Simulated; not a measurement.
What moves the field gradients of Sr3V2O8?

Cell of run 1: an entry of the Crystallography Open Database (COD).

```
Sr V O
1.0
     2.81070    1.62276    6.69990
    -2.81070    1.62276    6.69990
     0.00000   -3.24552    6.69990
Sr V O
3 2 8
Direct
  0.00000 0.00000 0.00000
  0.79750 0.79750 0.79750
  0.20250 0.20250 0.20250
  0.59450 0.59450 0.59450
  0.40550 0.40550 0.40550
  0.67490 0.67490 0.67490
  0.32510 0.32510 0.32510
  0.72740 0.24510 0.72740
  0.72740 0.72740 0.24510
  0.24510 0.72740 0.72740
  0.27260 0.75490 0.27260
  0.75490 0.27260 0.27260
  0.27260 0.27260 0.75490
```

Atom numbers follow the list; atoms alike are taken as one site, whose name carries the number of the first.

Relaxed positions (PBE, cell held):

```
CELL_PARAMETERS angstrom
2.81070 1.62276 6.69990
-2.81070 1.62276 6.69990
0.00000 -3.24552 6.69990
ATOMIC_POSITIONS crystal
Sr 0.00000 0.00000 0.00000
Sr 0.79812 0.79812 0.79812
Sr 0.20188 0.20188 0.20188
V 0.59399 0.59399 0.59399
V 0.40601 0.40601 0.40601
O 0.67854 0.67854 0.67854
O 0.32146 0.32146 0.32146
O 0.73169 0.23217 0.73169
O 0.73169 0.73169 0.23217
O 0.23217 0.73169 0.73169
O 0.26831 0.76783 0.26831
O 0.76783 0.26831 0.26831
O 0.26831 0.26831 0.76783
```

All runs are DFT with the program (plane waves and PAW, scalar-relativistic unless spin–orbit coupling is named, Γ-centred meshes, Fermi–Dirac smearing where given) in this cell.

Run 1: PBE, gradients read without the response of the cores, atoms as given; 420 eV, 5×5×5 k-points, smearing 0.02 eV.
Run 2: PBE, gradients read without the response of the cores, atoms relaxed; 420 eV, 5×5×5 k-points, smearing 0.02 eV.
Run 3: r2SCAN, gradients read without the response of the cores, at the relaxed atoms; 500 eV, 5×5×5 k-points, smearing 0.02 eV.
Run 4: PBEsol, gradients read without the response of the cores, at the relaxed atoms; 420 eV, 5×5×5 k-points, smearing 0.02 eV; the PAW files are those made for PBE.

```csv
run,Sr1 V_zz (η),Sr2 V_zz (η),O8 V_zz (η)
1,-10.94 (0.00),-7.98 (0.00),-1.94 (0.26)
2,-11.59 (0.00),-9.83 (0.00),-1.89 (0.21)
3,?,?,?
4,-11.27 (0.00),-9.72 (0.00),-1.82 (0.05)
```

V_zz in 10²¹ V/m²; 3 of the 5 sets of like atoms are followed.

(1) Estimate the row of run 3.

## Answers

(1) Sr1: -11.98 (0.00); Sr2: -10.16 (0.00); O8: -2.04 (0.37). It lies nearest to run 2, from whose tensors on these sites it differs by 0.39 at most (largest principal value of the difference, on Sr1). Taken one at a time, the positions of the atoms (as given or relaxed) move the tensors on these sites by up to 1.86 (largest principal value of the change, on Sr2), the functional (between the two that differ most) by 0.71 (Sr1). On O8 V_xx and V_yy change places between runs (or their axes turn by over 50°), so η hides a larger change.

Without spin–orbit coupling (the program notes it for Sr) the gradients can shift by some per cent, and by up to a factor of two, as the program warns. The database entry as given showed forces above 3 eV/Å or a pressure above 30 GPa, though relaxing it moves no atom far. In runs 1, 3 the atoms aren't at the calculated equilibrium (largest force 4.1, 0.38 eV/Å). 

Time and hardware: 4 timed runs behind this (inputs of 13 atoms) took 10 to 53 s of wall time each, on one thread of Intel Xeon 6975P-C (Granite Rapids). Launch command: `dft run input.yaml --threads 1 --pin off --max-ram 3072MiB --backend cpu --events-out ev --progress --plain --runs-dir out`. The hosts were shared, so the times are rough. The program was a development build.
